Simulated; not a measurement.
## How far is this Al₄NiPd₃ from the hull?

The calculation used DFT PBE, scalar-relativistic, plane waves, PAW. All cells share a 420 eV cutoff and Γ-centred k meshes spaced at most about 0.3 Å⁻¹ (about 0.25 or finer for metals, 2π included). No spin polarisation.

Formation energies are uncorrected and refer to the elements' standard structures at the same level.

All energies are static (0 K, no zero-point motion).

The competitors are the elements and 17 reference phases of this chemical system (from databases or known types, among them Al21Pd8, Al2Ni3, Al2Pd, Al3Ni, Al3Ni2, Al3Ni5, Al3Pd, Al3Pd2), relaxed at the same level; other known phases may be missing.

The candidate was reached from: Ni/Pd ordered on a cell of AlPd.

```cif
data_structure
_symmetry_space_group_name_H-M 'P4/mmm'
_symmetry_Int_Tables_number 123
_cell_length_a 6.0733
_cell_length_b 6.0733
_cell_length_c 3.0303
_cell_angle_alpha 90.000
_cell_angle_beta 90.000
_cell_angle_gamma 90.000
_cell_volume 111.77
loop_
_atom_site_label
_atom_site_type_symbol
_atom_site_symmetry_multiplicity
_atom_site_Wyckoff_symbol
_atom_site_fract_x
_atom_site_fract_y
_atom_site_fract_z
_atom_site_occupancy
Al1 Al 4 j 0.26019 0.73981 0.00000 1
Ni1 Ni 1 d 0.50000 0.50000 0.50000 1
Pd1 Pd 2 e 0.50000 0.00000 0.50000 1
Pd2 Pd 1 b 0.00000 0.00000 0.50000 1
```

The lowest competing mixture at this composition:

```json
{"phase": "AlNi", "space group": "P4/mmm (No. 123)", "source": "Materials Project", "share of atoms": "0.2500", "ΔE_f (eV/atom)": "-0.653"}
{"phase": "AlPd", "space group": "P2_13 (No. 198)", "source": "Materials Project", "share of atoms": "0.7500", "ΔE_f (eV/atom)": "-0.901"}
```

Task: What are the hull's energy here, the candidate's formation energy and its margin?

Result: The hull lies at -0.839 eV/atom, the weighted sum of the last column. The candidate has -0.797 eV/atom, which is 42 meV/atom above it. The candidate matches no cell in the subsets of the Crystallography Open Database and the Materials Project at hand. Such a margin is small enough for a metastable phase. Whether it is a true minimum wasn't tested by phonons.
